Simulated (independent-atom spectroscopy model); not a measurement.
**X-ray reflectivity of Cr / Si**

Calculated: specular X-ray reflectivity by Parratt recursion with Névot-Croce roughness and Henke factors; no beam divergence or background; θ is the grazing angle of incidence, not 2θ. Photon energy 8047.8 eV; layers from the top.

| layer | density (g/cm³) | thickness (nm) | roughness of its top (nm) |
| --- | --- | --- | --- |
| Cr | 6.36 | 4.81 | 0.35 |
| Si | 2.33 | substrate | 0.21 |

(θ (°), log₁₀ R): (0.100, -0.03), (0.150, -0.05), (0.200, -0.08), (0.250, -0.34), (0.300, -0.54), (0.350, -0.71), (0.400, -0.88), (0.450, -1.05), (0.500, -1.22), (0.550, -1.40), (0.600, -1.59), (0.650, -1.79), (0.700, -2.01), (0.750, -2.26), (0.800, -2.53), (0.850, -2.86), (0.900, -3.24), (0.950, -3.68), (1.000, -3.92), (1.050, -3.76), (1.100, -3.55), (1.150, -3.40), (1.200, -3.31), (1.250, -3.27), (1.300, -3.26), (1.350, -3.29), (1.400, -3.33), (1.450, -3.41), (1.500, -3.50), (1.550, -3.63), (1.600, -3.78), (1.650, -3.97), (1.700, -4.21), (1.750, -4.52), (1.800, -4.94), (1.850, -5.54), (1.900, -5.66), (1.950, -5.18), (2.000, -4.86), (2.050, -4.66)

The reflectivity stays below one half from 0.25° on. Away from its ends the grid shows 2 minima deeper than 0.02 in log₁₀ R, and log₁₀ R is -4.7 at 2.05°.
